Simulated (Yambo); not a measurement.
BSE-type run in Yambo on a free-standing BiSb monolayer (symmetry P3m1, slab cell 14.6 Å high), at zero momentum.

Quantum ESPRESSO step (PBE, PseudoDojo standard norm-conserving files, scalar-relativistic):
```
&CONTROL
  calculation = 'nscf'
  pseudo_dir = './pseudo'
  outdir = './out'
/
&SYSTEM
  ibrav = 0
  nat = 2
  ntyp = 2
  ecutwfc = 80.0
  ecutrho = 320.0
  occupations = 'fixed'
  force_symmorphic = .true.
  nbnd = 66
  assume_isolated = '2D'
/
&ELECTRONS
  conv_thr = 2e-09
  diago_full_acc = .true.
  diago_thr_init = 1e-08
/
ATOMIC_SPECIES
Sb 121.7600 Sb.upf
Bi 208.9804 Bi.upf
CELL_PARAMETERS angstrom
  4.166350847307   0.000000000000   0.000000000000
 -2.083175423653   3.608165674846   0.000000000000
  0.000000000000   0.000000000000  14.600000000000
ATOMIC_POSITIONS crystal
Sb   0.333333333000   0.666666667000   0.057225239500
Bi   0.000000000000   0.000000000333  -0.057225239500
K_POINTS automatic
12 12 1 0 0 0
```

Yambo input:
```
rim_cut
rim_w
optics
bse
bss
dipoles
em1s
RandQpts= 1000000
RandGvec= 2 Ry
CUTGeo= "slab z"
RandGvecW= 806 mRy
FFTGvecs= 30 Ry
Chimod= "HARTREE"
BSKmod= "SEX"
BSEmod= "resonant"
BSSmod= "hs"
BSENGexx= 10 Ry
BSENGBlk= 3 Ry
% KfnQP_E
 0.793 | 1.0 | 1.0 |
%
% BSEQptR
 1 | 1 |
%
% BSEBands
 13 | 23 |
%
% BEnRange
 0.0 | 10.1 | eV
%
% BDmRange
 0.1 | 0.1 | eV
%
BEnSteps= 202
% BLongDir
 1.0 | 0.0 | 0.0 |
%
BSHayTrs= -0.02
BSSNEig= 24
WRbsWF
% BndsRnXs
 1 | 61 |
%
NGsBlkXs= 3 Ry
% LongDrXs
 1.0 | 1.0 | 0.0 |
%
```

From the report:

The dimension is k points × valence × conduction bands = 144 × 3 × 8 = 3456.
```
   [SLEPC] Approach                          : Krylov-Schur
   [SLEPC] Number of requested eigenvalues   :  24
   [SLEPC] Number of eigenvalues        [NEV]:  24
    [K] Dimension                                    :   3456
    [K] Bands                                        :  13  23
    [K] Exchange res                                 : yes
    [K] Correlation res                              : yes
    [K] W interaction is bare                        : no
    [K] RL vectors exchange                          :   759
    [K] RL vectors correlation                       :  135
    [W] Matrix size                                  :  135
    [W] Bands                                        :    1   61
    [W] Coulomb Cutoff                               : slab z
    [W] Hxc Kernel                                   : HARTREE
```

Bands and orbitals come from the standard potentials; the scissor and the G0W0 gaps come from a run at the same geometry on the stringent ones, which hold whole semicore shells in the valence.

Spin-orbit coupling is not included.

Geometry relaxed with PBEsol.

This is a model layer cut from the bulk structure; whether it is stable on its own was not checked.
